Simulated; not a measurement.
A starting guess for TiTe$_{2}$:

```yaml
crystal:
  lattice:
    - [3.77700, 0.00000, 0.00000]
    - [-1.88850, 3.27098, 0.00000]
    - [0.00000, 0.00000, 6.49800]
  atoms:
    - { symbol: Ti, position: [0.00000, 0.00000, 0.00000] }
    - { symbol: Te, position: [0.66667, 0.33333, 0.26280] }
    - { symbol: Te, position: [0.33333, 0.66667, 0.73720] }
```

What pressure and largest force component does DFT-PBE+D3(BJ) with PAW potentials find here?

-2.1 GPa and 0.02 eV/Å.

Cell and atoms are relaxed under the start's symmetry. What changes?

The volume shrinks by 5.7 % and the energy changes by -10 meV/atom; space group P-3m1. Structure at the end of this first relaxation, on a coarse k-mesh:
```yaml
crystal:
  lattice:
    - [3.71588, 0.00000, 0.00000]
    - [-1.85794, 3.21804, 0.00000]
    - [0.00000, 0.00000, 6.33122]
  atoms:
    - { symbol: Ti, position: [0.00000, 0.00000, 0.00000] }
    - { symbol: Te, position: [0.66667, 0.33333, 0.27087] }
    - { symbol: Te, position: [0.33333, 0.66667, 0.72913] }
```

Symmetry was held in the PBE+D3(BJ) relaxation. No spin polarisation was allowed. Scalar-relativistic: spin–orbit coupling is off unless named, which matters more the heavier the elements.

Potentials: the later of the program's two PAW sets.
